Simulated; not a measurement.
An input:

Input:
```yaml
crystal:
  lattice:
    - [5.4989652669, 0.0, 0.0]
    - [-2.7494826334, 4.7622436156, 0.0]
    - [0.0, 0.0, 4.3586965475]
  atoms:
    - { symbol: Tc, position: [0.8421147359, 0.1578852641, 0.75] }
    - { symbol: Tc, position: [0.1578852641, 0.8421147359, 0.25] }
    - { symbol: Tc, position: [0.6842294719, 0.8421147359, 0.25] }
    - { symbol: Tc, position: [0.3157705282, 0.1578852641, 0.75] }
    - { symbol: Tc, position: [0.8421147359, 0.6842294719, 0.75] }
    - { symbol: Tc, position: [0.1578852641, 0.3157705282, 0.25] }
    - { symbol: Pd, position: [0.6666666667, 0.3333333333, 0.25] }
    - { symbol: Pd, position: [0.3333333333, 0.6666666667, 0.75] }
kpoints:
  mp_grid: { grid: [9, 9, 10] }
  band_path:
    path:
      - [[0.0, 0.0, 0.0], [0.5, 0.0, 0.0], [0.3333333333, 0.3333333333, 0.0], [0.0, 0.0, 0.0], [0.0, 0.0, 0.5], [0.5, 0.0, 0.5], [0.3333333333, 0.3333333333, 0.5], [0.0, 0.0, 0.5]]  # Γ-M-K-Γ-A-L-H-A
      - [[0.5, 0.0, 0.5], [0.5, 0.0, 0.0]]  # L-M
      - [[0.3333333333, 0.3333333333, 0.5], [0.3333333333, 0.3333333333, 0.0]]  # H-K
    npoints: 12
hamiltonian:
  xc: r2scan
  pseudopotentials: { kind: paw }
scf:
  n_extra_bands: 16
  convergence: { dr2_threshold: 0.0000000001 }
  occupations: { method: gaussian, width: 0.1 }
checkpoint: { write: metal.run }
output:
  forces: true
  stress: true
  eigenvalues: true
  cutoff_correction: 700 eV
  dos:
    e_range: [-15.0, 12.0]
    de: 0.05
    nscf_kmesh: { grid: [13, 13, 14] }
    projected: { site_lists: { cell: [Pd, Tc] } }
```

Q: How many symmetry operations and irreducible k-points will the run report?

A: 24 operations, 72 of 810 k-points.

Q: With a cutoff of 500 eV, how many plane waves at Γ?

A: 2877.

It took around 5 core-minutes (rough) on shared server cores.

Space group P6_3/mmc. The first step of the workflow began from a Materials Project structure, measured or hypothetical; the Crystallography Open Database copy checked does not list it. Whether it is the stable phase at ambient conditions was not checked. The r²SCAN relaxation kept the symmetry of its start; its stability against distortions is not shown here. No spin polarisation was allowed.

Potentials: the later of the program's two PAW sets.

The program is a plane-wave DFT code.
